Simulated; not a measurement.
La$_{2}$S$_{3}$O$_{12}$:
```
La2S3O12
1.0
    4.85120     2.80084     8.33930
   -4.85120     2.80084     8.33930
    0.00000    -5.60168     8.33930
La S O
4 6 24
Direct
  0.35715   0.35715   0.35715
  0.64285   0.64285   0.64285
  0.14285   0.14285   0.14285
  0.85715   0.85715   0.85715
  0.53258   0.96742   0.25000
  0.46742   0.03258   0.75000
  0.25000   0.53258   0.96742
  0.75000   0.46742   0.03258
  0.96742   0.25000   0.53258
  0.03258   0.75000   0.46742
  0.50600   0.11681   0.27113
  0.49400   0.88319   0.72887
  0.27113   0.50600   0.11681
  0.72887   0.49400   0.88319
  0.11681   0.27113   0.50600
  0.88319   0.72887   0.49400
  0.22887   0.38319   0.99400
  0.77113   0.61681   0.00600
  0.38319   0.99400   0.22887
  0.61681   0.00600   0.77113
  0.99400   0.22887   0.38319
  0.00600   0.77113   0.61681
  0.44117   0.18412   0.59888
  0.55883   0.81588   0.40112
  0.59888   0.44117   0.18412
  0.40112   0.55883   0.81588
  0.18412   0.59888   0.44117
  0.81588   0.40112   0.55883
  0.90112   0.31588   0.05883
  0.09888   0.68412   0.94117
  0.31588   0.05883   0.90112
  0.68412   0.94117   0.09888
  0.05883   0.90112   0.31588
  0.94117   0.09888   0.68412
```

Relaxed with PBE. Special points in fractions of this cell's reciprocal vectors: Γ (0.000, 0.000, 0.000); T (0.500, 0.500, 0.500); H2 (0.758, 0.242, 0.500); H0 (0.500, -0.242, 0.242); L (0.500, 0.000, 0.000); S0 (0.371, -0.371, 0.000); S2 (0.629, 0.000, 0.371); F (0.500, 0.000, 0.500).

List the band energies nearest the valence-band maximum at these points for plane-wave PAW PBE.

In eV from the valence-band maximum; about four levels below and three above (degenerate sets whole), none deeper than 8.9 eV; points with the same levels are listed once.

```csv
k,below,above
Γ,-0.13 -0.13 -0.02 -0.02 -0.01,4.70 4.71 4.72 4.72
T,-0.12 -0.12 -0.12 -0.12 -0.08 -0.08,4.71 4.71 4.72 4.72
H2,-0.10 -0.10 -0.05 -0.05,4.71 4.71 4.72 4.72
S0,-0.12 -0.09 -0.09 -0.03,4.71 4.71 4.72 4.72
F,-0.16 -0.10 -0.09 0.00,4.71 4.71 4.72 4.72
```

Space group R-3c. The first step of the workflow began from a Materials Project structure, measured or hypothetical; the Crystallography Open Database copy checked does not list it. Whether it is the stable phase at ambient conditions was not checked. Symmetry was held in the PBE relaxation; its stability against distortions is not shown here. Spin–orbit coupling is left out wherever it is not named.

Potentials: the earlier of the program's two PAW sets.
